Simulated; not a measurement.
BeO (P6_3mc) was relaxed and computed twice (plane waves, PAW), once with LDA and once with r²SCAN.

```
                                                                                                              run 1                                                                       run 2
------------------------------------  -----------------------------------------------------------------------------  --------------------------------------------------------------------------
cell                                  a = 2.6871 Å, b = 2.6871 Å, c = 8.7532 Å, α = 90.00°, β = 90.00°, γ = 120.00°  a = 2.661 Å, b = 2.661 Å, c = 8.670 Å, α = 90.00°, β = 90.00°, γ = 120.00°
gap (eV)                                                                                                       8.53                                                                        7.68
ΔH_f (eV/atom)                                                                                                -2.95                                                                       -2.94
B₀ by P(V) fit (GPa)                                                                                            225                                                                         232
K_Hill (GPa)                                                                                                    225                                                                         232
G_Hill (GPa)                                                                                                    167                                                                         163
ε∞                                                                                                             2.95                                                                        3.11
ε0                                                                                                             6.90                                                                        6.79
highest Γ mode, no LO–TO term (cm⁻¹)                                                                           1041                                                                        1038
electron conductivity mass (mₑ)                                                                                0.57                                                                        0.59
Θ_D (K)                                                                                                        1280                                                                        1270
```

### Question
Which run used which functional?

### Answer
Run 1 is r²SCAN, run 2 is LDA.

Not the usual ambient phase: BeO, P6_3mc (Be on 2a, Be on 2b, O on 2a, O on 2b). All cells were relaxed under the symmetry of their starts (and spin orders); stability against distortions was not tested throughout.

Potentials: the later of the program's two PAW sets.

The program is a plane-wave DFT code.

Formation energies count from the lowest solids of the elements computed at the same level, not from gases.
